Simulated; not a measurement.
## Ra2BrN (space group R-3m, from a cell of Ba2BrN)

The computed numbers are results of PBEsol, scalar-relativistic (no spin polarisation) in a plane-wave PAW code at 600 eV, Γ-centred 8×8×8 mesh, 0.05 eV Gaussian smearing. The datasets are the program's generated set soft_2.

```
CELL_PARAMETERS angstrom
2.09647 1.21040 8.11400
-2.09647 1.21040 8.11400
0.00000 -2.42080 8.11400
ATOMIC_POSITIONS crystal
Ra 0.22888 0.22888 0.22888
Ra 0.77112 0.77112 0.77112
Br 0.00000 0.00000 0.00000
N 0.50000 0.50000 0.50000
```

This is a trial structure made by placing the elements on a prototype's sites, so it needn't be the stable form.

Which orbitals make up the states within about 0.6 eV of the valence edge?

N 2p 91 % (shares among the projected shells); the gap is 0.64 eV. The projected shells catch only 14 % of the states at the conduction edge, which lie mostly on empty orbitals that aren't projected.

Density of states (tetrahedra, averaged over 0.4 eV; states/eV per cell of 4 atoms; energy in eV from the Fermi level; projections on Löwdin-orthogonalised atomic orbitals, summed over sites):

```tsv
E	total	Br 4p	N 2p	Ra 7s	Ra 6p	N 2s
-4.85	1.9	1.7	0.0	0.1	0.0	0.0
-4.45	7.1	6.3	0.1	0.3	0.2	0.0
-4.05	2.9	2.7	0.0	0.0	0.0	0.0
-3.65	3.0	3.0	0.0	0.0	0.0	0.0
-3.25	0.0	0.0	0.0	0.0	0.0	0.0
-2.85	0.0	0.0	0.0	0.0	0.0	0.0
-2.45	0.0	0.0	0.0	0.0	0.0	0.0
-2.05	0.2	0.0	0.1	0.0	0.0	0.0
-1.65	1.5	0.0	0.9	0.3	0.0	0.0
-1.25	4.4	0.1	3.2	0.5	0.1	0.0
-0.85	6.1	0.1	4.9	0.3	0.2	0.0
-0.45	2.9	0.0	2.4	0.0	0.1	0.0
-0.05	0.0	0.0	0.0	0.0	0.0	0.0
0.35	0.0	0.0	0.0	0.0	0.0	0.0
0.75	0.6	0.0	0.0	0.1	0.0	0.0
1.15	1.7	0.0	0.0	0.1	0.0	0.0
1.55	2.1	0.0	0.1	0.2	0.0	0.0
1.95	1.3	0.0	0.1	0.2	0.0	0.0
2.35	3.3	0.0	0.2	0.5	0.0	0.0
2.75	2.9	0.0	0.2	0.6	0.0	0.0
3.15	5.1	0.1	0.4	1.2	0.0	0.0
3.55	3.4	0.0	0.2	0.6	0.0	0.0
```

Formal charges Ra²⁺, Br⁻, N³⁻ balance and leave closed shells on every ion, so a band insulator is expected, and the gap is 0.64 eV.

Semilocal functionals underestimate band gaps, commonly by a third or more. Scalar-relativistic only: spin–orbit splittings of the heavy atoms' levels are missing.

Timing: the PBEsol single point behind this (4 atoms in its input) needed 16 s of wall time on 4 threads (processor not recorded). The program was a development build.
